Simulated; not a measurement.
## Is this Y2Lu3F stable against decomposition?

Theory: DFT PBE, scalar-relativistic, plane waves, PAW. All cells share a 420 eV cutoff and Γ-centred k meshes spaced at most about 0.3 Å⁻¹ (about 0.25 or finer for metals, 2π included). No spin polarisation.

Formation energies are uncorrected and refer to the elements' standard structures at the same level (F₂ as a molecule).

These are static total energies at zero pressure.

The competitors are the elements and 4 reference phases of this chemical system (from databases or known types: LuF3, YF, YF3, YLu3), relaxed at the same level; other known phases may be missing.

The candidate was reached from: Eu2Ge3Au type (P-6m2).

```cif
data_structure
_symmetry_space_group_name_H-M 'P-6m2'
_symmetry_Int_Tables_number 187
_cell_length_a 5.3995
_cell_length_b 5.3995
_cell_length_c 6.6374
_cell_angle_alpha 90.000
_cell_angle_beta 90.000
_cell_angle_gamma 120.000
_cell_volume 167.59
loop_
_atom_site_label
_atom_site_type_symbol
_atom_site_symmetry_multiplicity
_atom_site_Wyckoff_symbol
_atom_site_fract_x
_atom_site_fract_y
_atom_site_fract_z
_atom_site_occupancy
Y1 Y 2 i 0.66667 0.33333 0.26480 1
Lu1 Lu 1 b 0.00000 0.00000 0.50000 1
Lu2 Lu 1 c 0.33333 0.66667 0.00000 1
Lu3 Lu 1 d 0.33333 0.66667 0.50000 1
F1 F 1 a 0.00000 0.00000 0.00000 1
```

The lowest competing mixture at this composition:

| phase | space group | source | share of atoms | ΔE_f (eV/atom) |
| --- | --- | --- | --- | --- |
| Y | - | element | 0.2778 | 0.000 |
| Lu | - | element | 0.5000 | 0.000 |
| YF3 | Pnma (No. 62) | COD | 0.2222 | -4.114 |

Problem. What are the hull's energy here, the candidate's formation energy and its margin?

Solution. The hull lies at -0.914 eV/atom, the weighted sum of the last column. The candidate has -0.182 eV/atom, which is 0.73 eV/atom above it. The candidate matches no cell in the subsets of the Crystallography Open Database and the Materials Project at hand. A phase this far over the hull is unlikely to be made.
